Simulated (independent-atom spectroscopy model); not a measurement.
# X-ray reflectivity of BN / La / WS₂ / Si

Model calculation of the specular X-ray reflectivity by Parratt recursion with Névot-Croce roughness and Henke factors; no beam divergence or background; θ is the grazing angle of incidence, not 2θ. Photon energy 17479.3 eV; layers from the top.

```
layer  density (g/cm³)  thickness (nm)  roughness of its top (nm)
   BN             2.04            7.01                       0.32
   La              5.4            6.72                       0.42
  WS₂             6.55            2.28                       0.48
   Si             2.33       substrate                       0.17
```

(θ (°), log₁₀ R): (0.080, -0.01), (0.110, -0.08), (0.140, -0.40), (0.170, -1.07), (0.200, -1.50), (0.230, -1.88), (0.260, -3.14), (0.290, -2.63), (0.320, -2.17), (0.350, -2.23), (0.380, -2.62), (0.410, -3.23), (0.440, -3.30), (0.470, -3.39), (0.500, -4.02), (0.530, -3.79), (0.560, -3.30), (0.590, -3.25), (0.620, -3.54), (0.650, -4.31), (0.680, -4.88), (0.710, -4.35), (0.740, -4.53), (0.770, -4.80), (0.800, -4.35), (0.830, -4.19), (0.860, -4.42), (0.890, -5.33), (0.920, -5.44), (0.950, -4.75), (0.980, -4.76), (1.010, -5.08), (1.040, -5.08), (1.070, -4.88), (1.100, -5.01), (1.130, -5.68), (1.160, -5.74), (1.190, -5.10), (1.220, -5.00), (1.250, -5.23)

The reflectivity stays below one half from 0.14° on. Away from its ends the grid shows 7 minima deeper than 0.02 in log₁₀ R, and log₁₀ R is -5.2 at 1.25°.
